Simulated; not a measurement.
Zn started on a Ga site and a N vacancy, 3.23 Å apart at the start in wurtzite GaN, 95 atoms, charge −1

The calculation used the unnamed code, DFT, HSE06, PAW, plane waves.

The input as it was run:

```yaml
crystal:
  lattice:
    - [9.548238, 0.000000, 0.000000]
    - [0.000000, 11.025355, 0.000000]
    - [0.000000, 0.000000, 10.371236]
  atoms:
    - { symbol: Ga, position: [0.166424, 0.081758, 0.249968] }
    - { symbol: Ga, position: [0.166726, 0.082962, 0.748202] }
    - { symbol: Ga, position: [0.000763, 0.332948, 0.250520] }
    - { symbol: Ga, position: [0.999856, 0.333103, 0.748082] }
    - { symbol: Ga, position: [0.500411, 0.084057, 0.249872] }
    - { symbol: Ga, position: [0.499490, 0.083361, 0.748512] }
    - { symbol: Ga, position: [0.336643, 0.333576, 0.240413], spin: 0.111 }
    - { symbol: Ga, position: [0.332906, 0.332719, 0.746942] }
    - { symbol: Ga, position: [0.169753, 0.583202, 0.250030] }
    - { symbol: Ga, position: [0.167322, 0.582290, 0.748755] }
    - { symbol: Ga, position: [0.000309, 0.833812, 0.250272] }
    - { symbol: Ga, position: [0.000019, 0.832764, 0.750005] }
    - { symbol: Ga, position: [0.831648, 0.086617, 0.250543] }
    - { symbol: Ga, position: [0.832531, 0.083462, 0.750051] }
    - { symbol: Ga, position: [0.663806, 0.344025, 0.253920], spin: 0.111 }
    - { symbol: Ga, position: [0.663548, 0.333979, 0.750987] }
    - { symbol: Ga, position: [0.511320, 0.576696, 0.254938], spin: 0.111 }
    - { symbol: Ga, position: [0.499956, 0.579956, 0.751568] }
    - { symbol: Ga, position: [0.336250, 0.830457, 0.250640] }
    - { symbol: Ga, position: [0.333647, 0.832166, 0.750296] }
    - { symbol: Ga, position: [0.836085, 0.583636, 0.250540] }
    - { symbol: Ga, position: [0.833466, 0.582667, 0.749930] }
    - { symbol: Ga, position: [0.668049, 0.834045, 0.251091] }
    - { symbol: Ga, position: [0.666582, 0.832690, 0.750094] }
    - { symbol: Ga, position: [0.000258, 0.167130, 0.499038] }
    - { symbol: Ga, position: [0.999324, 0.166055, 0.999188] }
    - { symbol: Ga, position: [0.334083, 0.168644, 0.495426] }
    - { symbol: Ga, position: [0.331573, 0.164261, 0.998195] }
    - { symbol: Ga, position: [0.170384, 0.415696, 0.495564] }
    - { symbol: Ga, position: [0.163924, 0.415840, 0.998298] }
    - { symbol: Ga, position: [0.001143, 0.665905, 0.499865] }
    - { symbol: Ga, position: [0.000359, 0.665825, 0.000054] }
    - { symbol: Ga, position: [0.667046, 0.167890, 0.499453] }
    - { symbol: Ga, position: [0.665014, 0.167305, 0.001218] }
    - { symbol: Ga, position: [0.491038, 0.410893, 0.006382], spin: 0.111 }
    - { symbol: Ga, position: [0.335658, 0.666176, 0.500132] }
    - { symbol: Ga, position: [0.334541, 0.664307, 0.001560] }
    - { symbol: Ga, position: [0.167139, 0.916479, 0.499725] }
    - { symbol: Ga, position: [0.166708, 0.915001, 0.999928] }
    - { symbol: Ga, position: [0.832739, 0.416033, 0.500194] }
    - { symbol: Ga, position: [0.831816, 0.416231, 0.999685] }
    - { symbol: Ga, position: [0.666772, 0.666222, 0.501077] }
    - { symbol: Ga, position: [0.666972, 0.665370, 0.000494] }
    - { symbol: Ga, position: [0.500502, 0.916479, 0.499787] }
    - { symbol: Ga, position: [0.500100, 0.915982, 0.000082] }
    - { symbol: Ga, position: [0.834305, 0.916906, 0.500137] }
    - { symbol: Ga, position: [0.832847, 0.916468, 0.000315] }
    - { symbol: N, position: [0.000297, 0.166384, 0.187561] }
    - { symbol: N, position: [0.999565, 0.165959, 0.687631] }
    - { symbol: N, position: [0.332696, 0.163500, 0.185713] }
    - { symbol: N, position: [0.332889, 0.165724, 0.684866] }
    - { symbol: N, position: [0.165852, 0.417572, 0.185896] }
    - { symbol: N, position: [0.166184, 0.416236, 0.684990] }
    - { symbol: N, position: [0.002744, 0.667348, 0.188335] }
    - { symbol: N, position: [0.000313, 0.666264, 0.688294] }
    - { symbol: N, position: [0.664177, 0.172812, 0.189218] }
    - { symbol: N, position: [0.666488, 0.166647, 0.688823] }
    - { symbol: N, position: [0.498742, 0.415666, 0.694490], spin: 0.111 }
    - { symbol: N, position: [0.340119, 0.661731, 0.189491] }
    - { symbol: N, position: [0.334178, 0.665979, 0.689472] }
    - { symbol: N, position: [0.168579, 0.914265, 0.188188] }
    - { symbol: N, position: [0.166907, 0.915669, 0.688286] }
    - { symbol: N, position: [0.835901, 0.417770, 0.186935] }
    - { symbol: N, position: [0.832385, 0.416022, 0.689276] }
    - { symbol: N, position: [0.671612, 0.668591, 0.187639] }
    - { symbol: N, position: [0.666497, 0.666021, 0.690169] }
    - { symbol: N, position: [0.501353, 0.916617, 0.188390] }
    - { symbol: N, position: [0.499987, 0.916069, 0.688363] }
    - { symbol: N, position: [0.833782, 0.919176, 0.188572] }
    - { symbol: N, position: [0.833515, 0.916454, 0.688755] }
    - { symbol: N, position: [0.166041, 0.082333, 0.437670] }
    - { symbol: N, position: [0.164891, 0.081066, 0.936865] }
    - { symbol: N, position: [0.000680, 0.333696, 0.438084] }
    - { symbol: N, position: [0.997548, 0.332337, 0.936603] }
    - { symbol: N, position: [0.500825, 0.082716, 0.437774] }
    - { symbol: N, position: [0.499417, 0.082391, 0.937293] }
    - { symbol: N, position: [0.331003, 0.331293, 0.427803], spin: 0.111 }
    - { symbol: N, position: [0.326443, 0.329397, 0.934691] }
    - { symbol: N, position: [0.167917, 0.583898, 0.437951] }
    - { symbol: N, position: [0.166789, 0.582745, 0.937480] }
    - { symbol: N, position: [0.000400, 0.832835, 0.438498] }
    - { symbol: N, position: [0.999318, 0.832599, 0.938413] }
    - { symbol: N, position: [0.834013, 0.082753, 0.438383] }
    - { symbol: N, position: [0.831674, 0.083188, 0.938723] }
    - { symbol: N, position: [0.672273, 0.330682, 0.438041], spin: 0.111 }
    - { symbol: N, position: [0.663180, 0.333768, 0.941905] }
    - { symbol: N, position: [0.501164, 0.589247, 0.439108], spin: 0.111 }
    - { symbol: N, position: [0.500205, 0.579467, 0.942822] }
    - { symbol: N, position: [0.333261, 0.833845, 0.438524] }
    - { symbol: N, position: [0.333624, 0.831530, 0.939025] }
    - { symbol: N, position: [0.834348, 0.583416, 0.438922] }
    - { symbol: N, position: [0.833771, 0.582880, 0.938088] }
    - { symbol: N, position: [0.668152, 0.834057, 0.439174] }
    - { symbol: N, position: [0.666415, 0.832435, 0.938394] }
    - { symbol: Zn, position: [0.500291, 0.416621, 0.501065], spin: 0.111 }
  symmetry: { detect: false }
kpoints:
  mp_grid: { grid: [1, 1, 1], shift: [0.25, 0.25, 0.25] }
hamiltonian:
  xc: hse06
total_charge: -1
magnetization:
  spin_polarized: true
scf:
  occupations: { method: fermi_dirac, width: 0.01 }
output:
  forces: true
  eigenvalues: true
  populations: true
  charged_corrections: { epsilon: 9.5 }
  eigenstates: { kpoints: [[0.25, 0.25, 0.25]], e_range: [-6.0, 6.0], localisation: true }
```

Started with:

```sh
dft run in.yaml --threads 4 --pin off --max-ram 42750MiB --runs-dir r --events-out ev --progress --plain --backend cuda --devices 0, --max-vram 37GiB
```

Output (machine lines and repeated set-up lines are left out; […] marks rows cut from tables):

```
Pseudopotentials: kind: paw
Functional definition: HSE06
  parameter a = 0.25
  parameter omega = 0.11/bohr
  exchange = pbe_x - a*pbe_x_sr(omega) + a*exact_x_sr(omega)
  correlation = pbe_c
Crystal: 95 atoms, lattice volume = 1091.808 Å³
Basis set: ecut = 420 eV, 21341 PW (Γ), exchange–correlation on 128×150×144 points (8 copies of the dense FFT grid, shifted against one another)
Bands: 525, of which v1, the nominal top of the filled ones, is band 430 counted from 1 (429 counted from 0)
Symmetry: 1 space group operations
k-points: 1
Non-local potential: Ga, projectors of the file, l = 0: 2, l = 1: 2, l = 2: 3, l = 3: 1
Non-local potential: N, projectors of the file, l = 0: 2, l = 1: 2, l = 2: 1
Non-local potential: Zn, projectors of the file, l = 0: 2, l = 1: 2, l = 2: 3, l = 3: 1
PAW form: soft (Blöchl's): semilocal exchange-correlation on the pseudo side does not see the compensation charge
PAW frozen core: Ga, regenerated for the run's functional, and the local potential with it (the file was generated under x = pbe(κ = 0.804, μ = 0.2195149727645171), c = pbe(β = 0.06672455060314922))
PAW frozen core: N, regenerated for the run's functional, and the local potential with it (the file was generated under x = pbe(κ = 0.804, μ = 0.2195149727645171), c = pbe(β = 0.06672455060314922))
PAW frozen core: Zn, regenerated for the run's functional, and the local potential with it (the file was generated under x = pbe(κ = 0.804, μ = 0.2195149727645171), c = pbe(β = 0.06672455060314922))
PAW one-centre angular grid: Ga, 590 points (default); XC on 64 Gauss nodes
PAW one-centre angular grid: N, 110 points (default); XC on 64 Gauss nodes
PAW one-centre angular grid: Zn, 590 points (default); XC on 64 Gauss nodes
Initial density: superposition of atomic densities (chi_scale 0.1, normalization cell, long waves kept (reshape's long-wave potential 0.32 eV rms))
Starting moments: Σ|m| = 0.999 μB on 9 of 95 sites
Initial wavefunctions: pseudopotential atomic-orbital guess
Functional: x = pbe(κ = 0.804, μ = 0.2195149727645171), c = pbe(β = 0.06672455060314922), warm-up for x = pbe(κ = 0.804, μ = 0.2195149727645171) + 0.25 (exact − pbe) at short range (hse, ω = 0.20786987370883472 Å⁻¹), c = pbe(β = 0.06672455060314922); HSE06 as pw.x's `hse` composes it (authors' and Libxc's form: `xc: wpbeh`)
iter 1 solved again at ethr=1.32e-2 eV; its pass at ethr=1.00e-1 eV (dr2=1.13e2 eV) is discarded
SCF iter   1: F=—  HF=-199225.909506 eV  |F-HF|=—  |Δ(HF+E_count)|=         —  Δρ=5.15e-2 (↑5.03e-2 ↓5.15e-2)  dr2=1.14e2  dr2_m=1.62e-1  M=0.689 μB ∫|m|=0.756 μB  β_m=0.30  ethr=1.32e-2  ⟨swp⟩=3.0  Hψ=5192  notcnv=0
preconditioner: auto → none  [insulator: Δε(μ)=0.034 eV  Ē_g=16.655 eV  σ=0.010 eV  W_gap=0.69  n_scr=330 (ndim 8)  ℏωp=32.9 eV  f_vac=0.000  D(μ)=26.27/eV (n_scr^D=162)]
[…]
Mixer restart at iter 7: flushing history
spin-set hold released at iteration 7 (site moments contracting): the magnetisation degrees of freedom join the quasi-Newton model from the next iteration; the mixer history was flushed
[…]
SCF 1 stopped early in 11 iterations: F = -199195.999047 eV  dr2 = 5.96e-6
  greatest PAW one-centre occupation: 0.995 electrons in one spin orbital (limit 2), on the Ga atom at site 41 (counted from 0), in its partial waves of l = 2
Initial density: handed on by an earlier stage of this run
Starting moments: Σ|m| = 0.999 μB on 9 of 95 sites; this step starts from the density that it was given
Initial wavefunctions: those handed on with the density
Functional: x = pbe(κ = 0.804, μ = 0.2195149727645171) + 0.25 (exact − pbe) at short range (hse, ω = 0.20786987370883472 Å⁻¹), c = pbe(β = 0.06672455060314922); HSE06 as pw.x's `hse` composes it (authors' and Libxc's form: `xc: wpbeh`)
Exchange kernel: α = 0.2500, screened, ω = 0.2079 Å⁻¹, Wigner–Seitz truncation, v(0) = 917.3980 eV·Å³, q-mesh 1×1×1, nearest image of the exchange supercell L = 9.55 Å, pair-density grid 48×54×50, without the augmentation charges, whose exchange is taken in its separable form (sized by the pseudopotential files, 64×75×72 at the most), smooth part of the exchange summed in real space on grids 64×78
Frozen-core exchange: fock
[…]
preconditioner: auto → none  [insulator: Δε(μ)=0.975 eV  Ē_g=19.576 eV  σ=0.010 eV  W_gap=1.00  n_scr=330 (ndim 8)  ℏωp=32.9 eV  f_vac=0.008  D(μ)=0.00/eV (n_scr^D=0)]
[…]
SCF 2 stopped early in 7 iterations: F = -199219.220617 eV  dr2 = 4.66e-5
  Residual-converged pass: ⟨swp⟩=3.0  Hψ=2057  notcnv=0  max |occ|·‖R‖ = 5.3e-6 eV (tolerance 6.7e-6 eV)  dr2=4.66e-5  dr2_m=9.34e-7  dr2_onsite=8.34e-6  max |Δocc| = 0.0e0
  greatest PAW one-centre occupation: 0.996 electrons in one spin orbital (limit 2), on the Ga atom at site 41 (counted from 0), in its partial waves of l = 2
hybrid outer 1: dexx = +4.500e-1 eV, tail = 1.09e-3 eV
[…]
preconditioner: auto → none  [insulator: Δε(μ)=1.128 eV  Ē_g=19.399 eV  σ=0.010 eV  W_gap=1.00  n_scr=330 (ndim 8)  ℏωp=32.9 eV  f_vac=0.010  D(μ)=0.00/eV (n_scr^D=0)]
[…]
SCF iter   9: F=—  HF=-199219.208715 eV  |F-HF|=—  |Δ(HF+E_count)|=  9.60e-10  Δρ=1.44e-7 (↑1.44e-7 ↓1.36e-7)  dr2=1.34e-9  dr2_m=1.11e-11  M=1.000 μB ∫|m|=1.161 μB  β_m=0.55  ethr=2.27e-12 (applied; sched 1.00e-12)  ⟨swp⟩=12.0  Hψ=1953  notcnv=0
SCF iter  10: F=-199219.208715 eV  HF=-199219.208715 eV  |F-HF|=8.73e-11  |Δ(HF+E_count)|=  4.95e-10  Δρ=5.68e-8 (↑5.44e-8 ↓5.68e-8)  dr2=1.02e-10  dr2_m=1.04e-11  M=1.000 μB ∫|m|=1.161 μB  ethr=2.30e-12 (applied; sched 1.00e-12)  ⟨swp⟩=10.0  Hψ=1927  notcnv=0
SCF 3 converged in 10 iterations: F = -199219.208715 eV  dr2 = 1.02e-10
  Residual-converged pass: ⟨swp⟩=3.0  Hψ=2452  notcnv=0  max |occ|·‖R‖ = 2.0e-7 eV (tolerance 2.7e-7 eV)  dr2=1.17e-10  dr2_m=1.21e-11  dr2_onsite=4.65e-11  max |Δocc| = 0.0e0
hybrid outer 2: dexx = +2.979e-5 eV, tail = 4.63e-7 eV, Δε = 4.29e-3 eV (about 1.02e-4 eV left of the loop's levels), ΔF = 8.18e-3 eV/Å (tail 9.11e-4)
NSCF: frozen V_eff on 1 k-points
this state was not tested for a lower state beside it, because the functional holds exact exchange (a hybrid, or Hartree-Fock), whose exchange loop this test does not read (fock_operator); the stability check (scf.self_checks: high) cannot read this state: a pseudopotential is PAW: the check reads norm-conserving sets alone
hybrid SCF converged: 2 outer / 17 inner (+11 warm-up), last move |dexx| = 2.98e-5 eV, tail = 4.63e-7 eV
Magnetization: 1.0000 μB (430.0000 up, 429.0000 down)
Absolute magnetization: 1.1492 μB (∫|ρ↑−ρ↓|, with the PAW one-centre terms)
Spin contamination: 0.0056 ħ² per cell (⟨S²⟩ above its minimum at these occupations)
Per-site moments (μB) at R_I (Å): [(0.0018680381623782329, 0.8016527789116802), (-7.763424697974749e-6, 0.8019385049953214), (0.003589182811243483, 0.8024313626767778), (4.3771458604954656e-5, 0.8003690428858785), (8.115824508696876e-5, 0.8013945250415642), (0.00018640592820968902, 0.8008202439863257), (0.02340453480619681, 0.8020546065117315), (0.003080551039695822, 0.786952459326893), (2.9654074
Free energy (F): -199219.208707 eV
Harris-Foulkes:  -199219.208707 eV  (|F-HF|=8.73e-11)
Internal energy: -199219.208707 eV  (E = F + TS)
E sigma→0 (E₀):  -199219.208707 eV
Fermi energy:    12.050398 eV
--- Per-component energies (eV) ---
  E_band       = -2166.488251
  E_kinetic    = 11745.537652
  E_local      = -93710.482831  (includes V_loc(G=0)·N_el)
  E_nonlocal   = 22935.811943
  E_hartree    = 43232.070209
  E_xc         = -4986.569248
  E_vxc        = -5090.333784  (∫ρ·V_xc dr)
  E_exx        = -2957.538184  (= α·E_x^exact, valence–valence)
  E_paw        = -99845.391358  (= ΣΔE_a)
  E_vpaw       = -18596.065828  (= ΣTr[D̂ρ^β])
  E_aug_tail   = 0.001942  (compensation charges beyond the density's cutoff)
  E_ewald      = -75637.524204
  E_core_change = 4.875338  (= ΣΔE_core)
  E_smearing   = -0.000000  (= −TS)
  E_closure    = 0.000033  (closes the sum)
  E_deformation_potential = -17.913124  (in the stress; not in F)
  Σ components = -199219.208707   (vs F -199219.208707, Δ=0.00e0)
--- Forces (eV/Å), atoms counted from 1 ---
  atom   1  Ga     0.02366801     0.01395622    -0.03203648
  atom   2  Ga     0.00566290     0.00125056    -0.02068674
  atom   3  Ga    -0.00787010     0.04340488    -0.04315771
  atom   4  Ga    -0.00655564     0.01093722    -0.01859531
  atom   5  Ga    -0.01236701     0.02161493    -0.01599880
  atom   6  Ga     0.00565635     0.01048076    -0.02240522
  atom   7  Ga    -0.09032613    -0.03573323    -0.07203286
  atom   8  Ga     0.02057124     0.01373675     0.01861791
  atom   9  Ga     0.00791405    -0.03191315    -0.01705381
  atom  10  Ga     0.01158921    -0.00547453    -0.02050775
  atom  11  Ga     0.00713533    -0.00672108    -0.02342453
  atom  12  Ga     0.00041706    -0.00335798    -0.02189017
  atom  13  Ga     0.00102759     0.00686714    -0.01984106
  atom  14  Ga    -0.00930620     0.00842025    -0.02197820
  atom  15  Ga     0.09060289     0.08065863     0.07697610
  atom  16  Ga    -0.02051165     0.01859088    -0.02207247
  atom  17  Ga     0.10522459     0.03989884     0.07761097
  atom  18  Ga     0.00403472    -0.03116215    -0.02119037
  atom  19  Ga     0.00506347    -0.00616563    -0.01684959
  atom  20  Ga     0.00422079    -0.01317536    -0.02368273
  atom  21  Ga    -0.04121706    -0.02962563    -0.02347889
  atom  22  Ga    -0.01050606    -0.01002523    -0.01952536
  atom  23  Ga     0.00396475    -0.03164680    -0.03403051
  atom  24  Ga    -0.00006814    -0.01309166    -0.01953501
  atom  25  Ga    -0.00642864     0.01047961    -0.02203376
  atom  26  Ga    -0.00573326     0.01019798    -0.01540920
  atom  27  Ga    -0.01159078     0.02319619    -0.02917795
  atom  28  Ga     0.00177274     0.04818420    -0.00855463
  atom  29  Ga    -0.00351307    -0.02073689    -0.03129021
  atom  30  Ga     0.03553495    -0.02067131    -0.00382270
  atom  31  Ga    -0.00845921    -0.01303357    -0.02527268
  atom  32  Ga    -0.00130038    -0.00603135    -0.01639922
  atom  33  Ga     0.00958187     0.05926299    -0.03436676
  atom  34  Ga    -0.01233230     0.02950323    -0.01249476
  atom  35  Ga    -0.08087886    -0.04183044    -0.08429013
  atom  36  Ga     0.04841480    -0.01624670    -0.03339344
  atom  37  Ga     0.01452701    -0.02496662    -0.01369869
  atom  38  Ga     0.00466537    -0.00231682    -0.02282069
  atom  39  Ga    -0.00118433     0.00431246    -0.01655330
  atom  40  Ga    -0.04112228    -0.03462313    -0.03789935
  atom  41  Ga    -0.01383139    -0.00321570     0.01053415
  atom  42  Ga    -0.05217223    -0.01943634    -0.04079747
  atom  43  Ga    -0.00680216    -0.01690520     0.00875717
  atom  44  Ga    -0.00268427     0.00599527    -0.02595638
  atom  45  Ga     0.00254470     0.00026597    -0.01632236
  atom  46  Ga    -0.01330915     0.00335375    -0.02467074
  atom  47  Ga    -0.00725555     0.00283199    -0.01605789
  atom  48  N     -0.00307460    -0.01102959     0.02295212
  atom  49  N      0.00535622    -0.00379501     0.02242494
  atom  50  N     -0.03276529    -0.04393758     0.03352149
  atom  51  N     -0.00979766    -0.01626025     0.02820238
  atom  52  N     -0.03297641    -0.02093861     0.02930746
  atom  53  N     -0.01328778     0.00292747     0.02788248
  atom  54  N      0.00323120     0.01168624     0.01363221
  atom  55  N      0.00059022     0.00806377     0.02244716
  atom  56  N     -0.01085330    -0.02263529     0.00267636
  atom  57  N      0.00053725    -0.03223563     0.03330216
  atom  58  N     -0.00227420     0.00008918     0.21920299
  atom  59  N     -0.01815413    -0.00241882     0.00346855
  atom  60  N     -0.02537143     0.01976296     0.02896371
  atom  61  N     -0.01814709     0.00705767     0.01837047
  atom  62  N     -0.00630088     0.00142885     0.02241544
  atom  63  N      0.05385356    -0.01137745     0.01308608
  atom  64  N      0.02141079     0.01338822     0.02955057
  atom  65  N      0.01062875     0.07478424     0.01057481
  atom  66  N      0.02015408     0.02029320     0.02997515
  atom  67  N      0.00041648     0.00308129     0.01600944
  atom  68  N     -0.00014728     0.00103430     0.02380527
  atom  69  N      0.00547348    -0.00821021     0.01928694
  atom  70  N      0.00307587    -0.00254297     0.02306468
  atom  71  N      0.00210683    -0.01407856     0.01437959
  atom  72  N      0.00173405    -0.01202341     0.01982334
  atom  73  N      0.01333852    -0.01424584     0.01753875
  atom  74  N      0.00434648    -0.00417020     0.01757215
  atom  75  N     -0.00436002    -0.02132750     0.01070136
  atom  76  N      0.00045428    -0.01408027     0.02084100
  atom  77  N     -0.13496492    -0.08515110    -0.04655204
  atom  78  N     -0.02616972    -0.02342258    -0.07934349
  atom  79  N     -0.01571363     0.00677208     0.01088518
  atom  80  N     -0.00718151     0.00856371     0.02050312
  atom  81  N      0.00300243     0.00966216     0.01410737
  atom  82  N      0.00610273     0.00352693     0.02175231
  atom  83  N      0.00932298    -0.01519087     0.01558371
  atom  84  N      0.01142685    -0.00580769     0.01948534
  atom  85  N      0.18467320    -0.13134875    -0.01114435
  atom  86  N      0.00876616    -0.01320157     0.02910872
  atom  87  N     -0.01268805     0.21632262    -0.00935553
  atom  88  N     -0.00582466     0.01485015     0.03040423
  atom  89  N     -0.00211369     0.00890522     0.01563318
  atom  90  N      0.00113549     0.00811572     0.02049325
  atom  91  N      0.03461727     0.02026617     0.01766289
  atom  92  N      0.00877467     0.00654231     0.01416064
  atom  93  N      0.01127537     0.01466473     0.01781287
  atom  94  N      0.00321962     0.00837727     0.01640420
  atom  95  Zn     0.00660835     0.00993991    -0.04591603
  max |Σ_I F_I| component: 2.09e-3 eV/Å
--- Charged-cell corrections in eV (Makov–Payne, q = -1.000 e, ε = 9.500) ---
  F (periodic)     = -199219.208707  (uncorrected; the corrections below are reported, never added to it)
  E_corr1          = +0.207719  (monopole, q²α_M/2εL)
  F Makov-Payne    = -199219.000988  (F + E_corr1; no measured alignment; for a localised charge, not one spread in a band: unchecked)
--- Band table (eV) ---
  k-point 0 ↑: bands = ["-8.5833", "-8.3841", "-8.3532", "-8.3442", "-8.2393", "-8.2222", "-8.2132", "-8.2041", "-8.1936", "-8.1866", "-8.1654", "-8.1532", "-8.1489", "-8.1462", "-8.1418", "-8.1381", "-8.1358", "-8.1313", "-8.1244", "-8.1211", "-8.1123", "-8.1089", "-8.1065", "-8.1041", "-8.0989", "-8.0957", "-8.0919", "-8.0911", "-8.0853", "-8.0812", "-8.0716", "-8.0651", "-8.0575", "-8.0470", "- …
  k-point 0 ↓: bands = ["-8.5749", "-8.3746", "-8.3467", "-8.3364", "-8.2251", "-8.2144", "-8.2082", "-8.1985", "-8.1899", "-8.1841", "-8.1604", "-8.1481", "-8.1461", "-8.1404", "-8.1366", "-8.1352", "-8.1252", "-8.1239", "-8.1199", "-8.1135", "-8.1080", "-8.1034", "-8.1011", "-8.0973", "-8.0901", "-8.0838", "-8.0833", "-8.0786", "-8.0728", "-8.0675", "-8.0595", "-8.0566", "-8.0520", "-8.0413", "- …
--- Löwdin populations: 95 sites ---
  site symbol       q [e]    m [muB]
     0     Ga     12.1810     0.0061
     1     Ga     12.1795     0.0004
[…]
    93      N      5.7930     0.0009
    94     Zn     10.4894    -0.0000
  spilling = 0.002490 (of n_electrons = 859.000000)
```

Total energies depend on the potentials used, so only differences within one code and one set of settings carry meaning.

The atoms are those of an earlier PBEsol relaxation. One k point and one spin start were run, so the state needn't be the lowest, and an added charge can sit in a band of the host.

Time: 2 min of wall time on one NVIDIA H100 with 4 processor threads, on a host shared with other runs; peak host memory 4.7 GiB.
